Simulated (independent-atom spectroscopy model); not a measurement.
# X-ray reflectivity of Pt / B₄C / SiC

Model calculation of the specular X-ray reflectivity by Parratt recursion with Névot-Croce roughness and Henke factors; no beam divergence or background; θ is the grazing angle of incidence, not 2θ. Photon energy 6930.3 eV; layers from the top.

| layer | density (g/cm³) | thickness (nm) | roughness of its top (nm) |
| --- | --- | --- | --- |
| Pt | 19.24 | 8.69 | 0.8 |
| B₄C | 2.15 | 1.66 | 0.43 |
| SiC | 3.21 | substrate | 0.17 |

(θ (°), log₁₀ R): (0.100, -0.02), (0.150, -0.03), (0.200, -0.04), (0.250, -0.05), (0.300, -0.06), (0.350, -0.08), (0.400, -0.10), (0.450, -0.12), (0.500, -0.16), (0.550, -0.21), (0.600, -0.28), (0.650, -0.39), (0.700, -0.57), (0.750, -0.86), (0.800, -1.34), (0.850, -2.15), (0.900, -2.53), (0.950, -1.95), (1.000, -1.74), (1.050, -1.70), (1.100, -1.77), (1.150, -1.93), (1.200, -2.19), (1.250, -2.58), (1.300, -3.22), (1.350, -3.99), (1.400, -3.30), (1.450, -2.93), (1.500, -2.78), (1.550, -2.74), (1.600, -2.78), (1.650, -2.90), (1.700, -3.08), (1.750, -3.33), (1.800, -3.64), (1.850, -3.93), (1.900, -3.98), (1.950, -3.86), (2.000, -3.74), (2.050, -3.69)

The reflectivity stays below one half from 0.65° on. Away from its ends the grid shows 3 minima deeper than 0.02 in log₁₀ R, and log₁₀ R is -3.7 at 2.05°.
